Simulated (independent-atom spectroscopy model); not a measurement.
# X-ray fluorescence of CsTe₂O₆

Material: CsTe₂O₆, density 5.694 g/cm³ (from a DFT-relaxed cell). Calculated with the Sherman equation for a thick sample under monochromatic light: primary fluorescence only, ideal detector. Only a fixed set of main lines is modelled (Kα, Kβ; from Sc Lℓ, Lη, Lα, Lβ1-4,6,15, Lγ1-3; from Gd Mα and Mβ, which are rough), and Siegbahn partners within 80 eV are merged at their weighted mean. Lines under 1 keV or 0.3 % are left out.

Conditions: 59.54 keV photons, incidence 45°, take-off 45° from the surface.

| energy (keV) | assignment | relative intensity | depth (μm) |
| --- | --- | --- | --- |
| 3.768 | Te Lα1,2 | 0.38 | 3.5 |
| 4.285 | Cs Lα1,2 | 0.38 | 4.8 |
| 27.202 | Te Kα2 | 52.9 | 83 |
| 27.472 | Te Kα1 | 100.0 | 84 |
| 30.625 | Cs Kα2 | 39.0 | 98 |
| 30.973 | Cs Kα1 | 73.2 | 100 |
| 30.978 | Te Kβ1,3 | 34.0 | 100 |
| 31.704 | Te Kβ2 | 6.9 | 100 |
| 34.964 | Cs Kβ1,3 | 11.4 | 53 |
| 35.819 | Cs Kβ2 | 2.5 | 56 |

The depth is the 1/e sampling depth of each line in this geometry.

No peak is listed for O: its lines are not excited, lie outside the range or fall under the cut.
